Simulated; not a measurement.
Input and command of a plane-wave DFT calculation:

```yaml
crystal:
  lattice:
    - [2.7702689318, -4.7835157509, -0.0006292485]
    - [2.7702689318, 4.7835157509, -0.0006292485]
    - [-1.876327441, 0.0, 5.3898852121]
  atoms:
    - { symbol: Na, position: [0.1715147092, 0.8284852908, 0.5] }
    - { symbol: Na, position: [0.8284852908, 0.1715147092, 0.5] }
    - { symbol: Mn, position: [0.3336707713, 0.6663292287, 0.0], spin: 4.69 }
    - { symbol: Mn, position: [0.6663292287, 0.3336707713, 0.0], spin: 4.69 }
    - { symbol: Sb, position: [0.0, 0.0, 0.0] }
    - { symbol: O, position: [0.9297599885, 0.6228883792, 0.7877387907] }
    - { symbol: O, position: [0.3771116208, 0.0702400115, 0.2122612093] }
    - { symbol: O, position: [0.0702400115, 0.3771116208, 0.2122612093] }
    - { symbol: O, position: [0.6228883792, 0.9297599885, 0.7877387907] }
    - { symbol: O, position: [0.7648174387, 0.7648174387, 0.2081875105] }
    - { symbol: O, position: [0.2351825613, 0.2351825613, 0.7918124895] }
basis:
  ecutwfc: 420
kpoints:
  mp_grid: { grid: [4, 4, 4] }
hamiltonian:
  xc: pbe
  dispersion: d3bj
  hubbard: { sites: [{ species: Mn, l: d, u_eff: 3.9 }] }
scf:
  occupations: { method: gaussian, width: 0.1 }
  lower_state_search: "off"
output:
  forces: true
  stress: true
  eigenvalues: true
  populations: true
magnetization:
  spin_polarized: true
```

```bash
dft run input.yaml --threads 2 --pin off --max-ram 5120MiB --backend cpu --events-out ev --progress --plain --runs-dir out
```

Processor: Arm Neoverse V1, 2 threads, on a host shared with other jobs.

Problem. How long does it run, and how much memory does it take?

Solution. About 30 s on 2 threads of Arm Neoverse V1, with other jobs on the host, peak memory 0.79 GiB. It solves 66 bands at 24 k points (the mesh reduced by the symmetry that the task leaves, which can be less than the crystal's) with about 2813 plane waves, in 16 SCF iterations.
